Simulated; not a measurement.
## HfNCl, a known structure type with other elements, at an estimated volume

```
Cl N Hf
1.0
     1.83300    3.17486    0.00000
    -1.83300    3.17486    0.00000
     0.00000   -2.11657    9.38298
Cl N Hf
2 2 2
Direct
  0.38680 0.38680 0.16040
  0.61320 0.61320 0.83960
  0.20390 0.20390 0.61170
  0.79610 0.79610 0.38830
  0.11940 0.11940 0.35820
  0.88060 0.88060 0.64180
```

Method: PBEsol, spin-orbit coupling; PAW, plane waves to 420 eV, 6×6×6 Γ-centred mesh, cold occupations (width 0.0709 eV), atoms fixed.

The state carries no moments; the state need not be the lowest.

Q: What does the stress say?

A: The pressure is -10.5 GPa (compression positive), so with the atoms held at these fractions the cell would first shrink; the forces are large, so a full relaxation may end otherwise.

Q: Which orbitals make up the band edges?

A: Within 0.7 eV of the edges, the states project mainly on N p (57 %) and Cl p (31 %) below the gap and on Hf d (80 %) and N p (15 %) above it.

Q: Metal or insulator? Give the gap.

A: The gap is 1.55 eV, indirect (the least direct gap found is 2.21 eV). A semilocal functional usually gives too small a gap.

Q: How is the charge shared?

A: Bader charges in e: Hf +2.32, N -1.67, Cl -0.65. In the mean Hf gives up most and N takes most.

Origin: a known structure type with other elements, at an estimated volume, so it need not be a known compound. Caveats: atoms or cell far from equilibrium.

Run time: the run behind this (6 atoms in its input) took 89 s on 2 threads (processor not recorded). The program was a development build.
